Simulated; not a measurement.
CoPtO2:
```xyz
4
Lattice="1.4045 0.8109 5.9042 -1.4045 0.8109 5.9042 0.0000 -1.6217 5.9042" Properties=species:S:1:pos:R:3 pbc="T T T"
Co     0.0000     0.0000     8.8562
Pt     0.0000     0.0000     0.0000
O      0.0000     0.0000     1.9879
O      0.0000     0.0000    15.7246
```

Relaxed with PBEsol.

Question: Decompose the optical modes at the zone centre into irreducible representations, and say which are infrared and Raman allowed.

Answer: Point group -3m: Γ_opt = A1g + 2A2u + Eg + 2Eu. Infrared: A2u, Eu. Raman: A1g, Eg.

Question: Assign frequencies (DFPT, DFT-PBEsol with PAW potentials).

Answer: Eu 161, A2u 296, Eg 500, Eu 675, A2u 697, A1g 706 cm⁻¹.

Space group R-3m. The cell was relaxed with PBEsol under the symmetry of its start. The run is not spin-polarised. No Hubbard U is applied. Without spin polarisation and U, an open-shell compound can come out a false metal. As this level gives no gap, phonon frequencies hold no LO–TO term and depend on the k-mesh and smearing (Fermi–Dirac, 0.1 eV here). Spin–orbit coupling is left out wherever it is not named.

Potentials: the later of the program's two PAW sets.
